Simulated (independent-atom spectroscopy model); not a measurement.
X-ray reflectivity of CaF₂ / Al₂O₃ / LiNbO₃ / Co / GaN

Simulated: specular X-ray reflectivity by Parratt recursion with Névot-Croce roughness and Henke factors; no beam divergence or background; θ is the grazing angle of incidence, not 2θ. Photon energy 10000 eV; layers from the top.

```tsv
layer	density (g/cm³)	thickness (nm)	roughness of its top (nm)
CaF₂	3.04	38.1	0.11
Al₂O₃	3.89	8.75	0.66
LiNbO₃	4.51	53.2	0.91
Co	8.64	2.87	0.12
GaN	6.15	substrate	0.34
```

```
θ (°)  log₁₀ R
 0.06    -0.01
 0.07    -0.01
 0.08    -0.01
 0.09    -0.01
  0.1    -0.01
 0.11    -0.01
 0.12    -0.02
 0.13    -0.02
 0.14    -0.02
 0.15    -0.02
 0.16    -0.03
 0.17    -0.03
 0.18    -0.04
 0.19    -0.06
  0.2    -0.10
 0.21    -0.43
 0.22    -0.30
 0.23    -0.21
 0.24    -1.80
 0.25    -0.81
 0.26    -1.70
 0.27    -0.61
 0.28    -2.28
 0.29    -0.98
  0.3    -1.83
 0.31    -1.23
 0.32    -1.47
 0.33    -1.72
 0.34    -1.15
 0.35    -2.07
 0.36    -1.57
 0.37    -1.38
 0.38    -2.38
 0.39    -1.61
  0.4    -1.72
 0.41    -2.58
 0.42    -1.50
 0.43    -1.63
 0.44    -3.07
 0.45    -1.81
 0.46    -1.86
 0.47    -2.47
 0.48    -1.81
 0.49    -1.91
  0.5    -3.24
 0.51    -1.94
 0.52    -1.83
 0.53    -2.55
 0.54    -2.28
 0.55    -2.05
 0.56    -2.70
 0.57    -2.31
 0.58    -1.98
 0.59    -2.42
  0.6    -2.88
 0.61    -2.15
 0.62    -2.32
 0.63    -2.96
 0.64    -2.33
 0.65    -2.35
```

The reflectivity stays below one half from 0.24° on. Away from its ends the grid shows 16 minima deeper than 0.02 in log₁₀ R, and log₁₀ R is -2.4 at 0.65°. Above the critical angle this step would barely resolve the fastest fringes.
